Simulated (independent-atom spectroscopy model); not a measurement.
Si₃Ru₅: calculated X-ray and electron spectroscopy data

Density 9.485 g/cm³ (from a DFT-relaxed cell); formula mass 590 g/mol; mass fractions Si 14.3 %, Ru 85.7 %.

**Electron backscattering and penetration.** Simulated by single-scattering Monte Carlo in a thick homogeneous target (6000 tracks per energy, so values carry statistical noise): Dirac partial-wave elastic cross sections of free atoms and continuous slowing down by the Joy-Luo formula, without straggling or secondary electrons. Tracks are followed down to 3 % of the beam energy or 100 eV, whichever is larger.

Beam tilt 0° from the normal.

```csv
beam (keV),backscatter coefficient,mean exit energy / beam energy,depth holding 99 % of tracks (nm),median deposition depth (nm),radius holding 90 % of exits (nm)
5,0.35,0.71,110,33,55
15,0.34,0.72,610,190,330
20,0.36,0.71,990,290,550
```

**Microprobe k-ratios.** k-ratios are calculated against notional pure-element standards by Monte Carlo with 8000 tracks; absorption is included, secondary fluorescence is not, and H to Be give no line.

Beam 20 keV at normal incidence, take-off angle 52.5°.

```tsv
line	mass share (%)	k-ratio	k / mass fraction	escaping fraction	mean depth (nm)
Si Kα	14.3	0.123	0.86	0.64	300
Ru Lα	85.7	0.801	0.93	0.79	280
```

Of two timed runs behind this (inputs of 16 atoms), the shorter needed 0.65 s of wall time and the longer 1.1 s, on one thread of Intel Xeon at 2.6 GHz. The hosts were shared with other jobs.
